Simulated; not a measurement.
CsVBr₃:
```yaml
crystal:
  lattice:
    - [7.65928, 0.00000, 0.00000]
    - [-3.82964, 6.63313, 0.00000]
    - [0.00000, 0.00000, 6.32173]
  atoms:
    - { symbol: Cs, position: [0.66667, 0.33333, 0.25000] }
    - { symbol: Cs, position: [0.33333, 0.66667, 0.75000] }
    - { symbol: V, position: [0.00000, 0.00000, 0.50000] }
    - { symbol: V, position: [0.00000, 0.00000, 0.00000] }
    - { symbol: Br, position: [0.15939, 0.84061, 0.25000] }
    - { symbol: Br, position: [0.84061, 0.15939, 0.75000] }
    - { symbol: Br, position: [0.31878, 0.15939, 0.75000] }
    - { symbol: Br, position: [0.68122, 0.84061, 0.25000] }
    - { symbol: Br, position: [0.15939, 0.31878, 0.25000] }
    - { symbol: Br, position: [0.84061, 0.68122, 0.75000] }
```
The run is spin-polarised.

This is the r²SCAN-relaxed structure.

### Question
All from r²SCAN (plane waves, PAW), unless another level is named. Estimate the Bader charges.

### Answer
Cs +0.87, V +1.31, Br -0.73 e.

Space group P6_3/mmc. The workflow started from a Materials Project entry (that database holds measured and hypothetical structures alike); the Crystallography Open Database files this formula in space group No. 194, but the cells were not matched. Whether it is the stable phase at ambient conditions was not checked. The r²SCAN relaxation kept the symmetry of its start, as lowered by the spin order; whether a distortion lowers the energy is not shown. Magnetic state: antiferromagnetic, chosen from 5 collinear starts compared on coarse meshes (ties went to the first, and starts can fall back to one state), not a proven ground state. Other orbital occupations within this spin state were not tried. No Hubbard U is applied. Scalar-relativistic: spin–orbit coupling is off unless named, which matters more the heavier the elements.

Potentials: the later of the program's two PAW sets.
